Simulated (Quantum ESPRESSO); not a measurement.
Field gradients of BaBrCl from a PBE PAW density (pw.x of a modified build of Quantum ESPRESSO, JTH datasets) with the all-electron reconstruction of Petrilli and co-workers. The input of pw.x:

```
&CONTROL
  calculation = 'scf'
  prefix = 'x'
  pseudo_dir = './pseudo'
  outdir = './out'
  tprnfor = .true.
/
&SYSTEM
  ibrav = 0
  nat = 12
  ntyp = 3
  ecutwfc = 50
  ecutrho = 200
  occupations = 'fixed'
  nbnd = 52
/
&ELECTRONS
  conv_thr = 1e-11
/
ATOMIC_SPECIES
Ba 137.327 Ba.GGA_PBE-JTH.UPF
Br 79.904 Br.GGA_PBE-JTH.UPF
Cl 35.450 Cl.GGA_PBE-JTH.UPF
CELL_PARAMETERS angstrom
    8.148130000000     0.000000000000     0.000000000000
    0.000000000000     5.062410000000     0.000000000000
    0.000000000000     0.000000000000    10.286330000000
ATOMIC_POSITIONS crystal
Ba     0.728260000000     0.250000000000     0.406740000000
Ba     0.271740000000     0.750000000000     0.593260000000
Ba     0.771740000000     0.750000000000     0.906740000000
Ba     0.228260000000     0.250000000000     0.093260000000
Br     0.861520000000     0.750000000000     0.591990000000
Br     0.138480000000     0.250000000000     0.408010000000
Br     0.638480000000     0.250000000000     0.091990000000
Br     0.361520000000     0.750000000000     0.908010000000
Cl     0.496910000000     0.250000000000     0.647540000000
Cl     0.503090000000     0.750000000000     0.352460000000
Cl     0.003090000000     0.750000000000     0.147540000000
Cl     0.996910000000     0.250000000000     0.852460000000
K_POINTS automatic
3 5 3 0 0 0
```
Geometry: a computed entry of the Materials Project; it was not checked against measured cells. It is BaBrCl in Pnma; whether this form has been observed was not checked. Stability against distortions was not tested.

Vzz is the sum of three terms, each taken along its main axis: the smooth valence density, the ions (nucleus and frozen core) with the augmentation charges of all other spheres, and the all-electron minus smooth density in the atom's own sphere. The split hangs on the datasets.  Cores are frozen. Against all-electron runs on small test molecules, this scheme's |Vzz| missed by −5 % on Br, −3 to −9 % on Cl. Ba had no test against all-electron runs. Spin–orbit coupling is left out, a limit on Ba. Where η passes 0.9 the sign of Vzz means little.

```json
[
 {"site": "Br (atoms 5, 6, 7, 8)", "smooth valence density": "-0.024", "ions and other spheres": "0.032", "own sphere": "___", "Vzz (a.u.)": "___"},
 {"site": "Cl (atoms 9, 10, 11, 12)", "smooth valence density": "0.025", "ions and other spheres": "-0.034", "own sphere": "___", "Vzz (a.u.)": "___"}
]
```

Question: Some entries are withheld; supply them.

Answer: 
- Br (atoms 5, 6, 7, 8), own sphere: 0.313
- Br (atoms 5, 6, 7, 8), Vzz (a.u.): 0.320
- Cl (atoms 9, 10, 11, 12), own sphere: -0.131
- Cl (atoms 9, 10, 11, 12), Vzz (a.u.): -0.139
